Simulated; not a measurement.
YTe (space group P-6m2)

Space group P-6m2 (No. 187); a = b = 4.045 Å, c = 3.999 Å, α = β = 90.00°, γ = 120.00°

```csv
atom,site,symmetry,x,y,z
Y,1a,-6m2,0.0000,0.0000,0.0000
Te,1d,-6m2,0.3333,0.6667,0.5000
```

E(V) scan at fixed shape, V₀ the volume above. Symmetry pins the atoms to their sites.

Calculation: PBEsol (plane waves to 420 eV, PAW, scalar-relativistic). k mesh 13×13×12 (Γ-centred), Fermi-Dirac smearing 0.05 eV. Energies are smeared free energies. With the shape held, the modulus is that of even scaling; a crystal free to change shape is softer. Spin-orbit coupling is left out, though Te is heavy. This structure of YTe comes from the Materials Project and wasn't matched to a measured cell, so whether it has been observed is unchecked; the measured ambient cells at hand have space group No. 225. YTe is run without spin polarisation. YTe was relaxed with its symmetry unable to fall. The zero of ΔE is the relaxed starting cell. The last digit holds for this mesh only.

```json
[
 {"V (Å³/atom)": "23.798", "ΔE (meV/atom)": "207.2"},
 {"V (Å³/atom)": "24.931", "ΔE (meV/atom)": "107.6"},
 {"V (Å³/atom)": "26.064", "ΔE (meV/atom)": "44.3"},
 {"V (Å³/atom)": "27.197", "ΔE (meV/atom)": "10.3"},
 {"V (Å³/atom)": "28.331", "ΔE (meV/atom)": "0.0"},
 {"V (Å³/atom)": "29.464", "ΔE (meV/atom)": "8.9"},
 {"V (Å³/atom)": "30.597", "ΔE (meV/atom)": "33.3"},
 {"V (Å³/atom)": "31.730", "ΔE (meV/atom)": "70.2"},
 {"V (Å³/atom)": "32.864", "ΔE (meV/atom)": "117.2"}
]
```

Problem. What is the fitted pressure derivative B₀′?

Solution. 4.3.

Problem. What bulk modulus at fixed cell shape B₀ follows from a third-order Birch-Murnaghan fit?

Solution. 67.3 GPa. Check by three points about V = 28.331 Å³/atom, step 2.266: d²E/dV² ≈ (44 − 2·0 + 33) meV / 2.266² = 0.0150 eV/Å⁶, and V·d²E/dV² × 160.2 = 68.0 GPa.

(Under strain, the slope of the energy per volume gives the stress and its curvature an elastic modulus.)
